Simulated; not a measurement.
The cell whose phonons are given is a generated cell of Rh: the first start was made by placing the elements on the sites of a structure type, and the end was not matched to a known phase here, so it may be hypothetical. Known forms of Rh include space group No. 225.

Phonons of a relaxed structure of Rh by density-functional perturbation theory (low response-accuracy setting, no LO–TO term) at Γ and zone-boundary points with q components 0 or ½ of the primitive reciprocal vectors. Level of theory: r2SCAN (plane waves to 500 eV, PAW, scalar-relativistic). Γ-centred k-mesh 10×10×14, Fermi–Dirac smearing 0.05 eV. The values are rounded to 5 cm⁻¹; in metals and narrow-gap cells they move by 10 % and more with mesh and smearing.

```xyz
3
Lattice="4.3037 0.0000 0.0000 -2.1518 3.7271 0.0000 0.0000 0.0000 2.6352" Properties=species:S:1:pos:R:3 pbc="T T T"
Rh     0.0000     0.0000     0.0000
Rh     0.0000     2.4847     1.3176
Rh     2.1518     1.2424     1.3176
```

Space group P6/mmm (No. 191).

```
q                  wavenumbers (cm⁻¹; i marks imaginary)
-----------  -------------------------------------------
Γ                   0 (×3), 110, 130, 135 (×2), 230 (×2)
M (½, 0, 0)       35, 65, 75, 90, 95, 100, 180, 220, 255
A (0, 0, ½)   80 (×2), 105 (×2), 170, 200, 215, 230 (×2)
L (½, 0, ½)  50i, 100, 105, 145, 170, 180, 185, 215, 220
```

It is dynamically unstable: imaginary modes at L (½, 0, ½) (50i cm⁻¹).

Following the mode at L (½, 0, ½): The pattern moves Rh by 1.00 (largest amplitude of each element, relative to the largest of all) and lowers the symmetry to Ibam (No. 72) in a cell of 6 atoms. On relaxation it does not go back: it reaches Ibam (No. 72), 0.05 eV/atom below the parent; volume +0.8 %.

Space group Ibam (No. 72); a = 4.739 Å, b = 6.973 Å, c = 5.158 Å, α = β = γ = 90.00°

```csv
atom,site,symmetry,x,y,z
Rh,4a,222,0.0000,0.0000,0.2500
Rh,8j,..m,0.0831,0.3274,0.0000
```
(The calculation used a cell of 6 atoms; values per cell refer to that cell.)

These calculations were run without spin polarisation, so they do not test for magnetism.
